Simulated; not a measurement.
Y2CS2:
```
CELL_PARAMETERS angstrom
      3.88190     0.00000     0.00000
     -1.94095     3.36182     0.00000
      0.00000     0.00000    38.00000
ATOMIC_POSITIONS crystal
  S  0.33333 0.66667 0.42622
  Y  0.66667 0.33333 0.46223
  C  0.00000 0.00000 0.50000
  Y  0.33333 0.66667 0.53777
  S  0.66667 0.33333 0.57378
```
The layer is periodic in x and y and isolated along z.

Relaxed with r²SCAN+D4.

Problem. All from r²SCAN+D4 (plane waves, PAW), unless another level is named. Give the electronic character.

Solution. metallic.

Problem. Give the work function.

Solution. 6.89 eV.

Problem. Predict the gap with spin–orbit coupling.

Solution. none.

Space group P-3m1 (M2XT2 MXene (fcc sites)-type). The layer was typed in or built on a layer type; whether it exists free-standing was not checked. The r²SCAN+D4 relaxation kept the symmetry of its start; its stability against distortions is not shown here. The run is not spin-polarised. Scalar-relativistic: spin–orbit coupling is off unless named, which matters more the heavier the elements.

Potentials: the later of the program's two PAW sets.
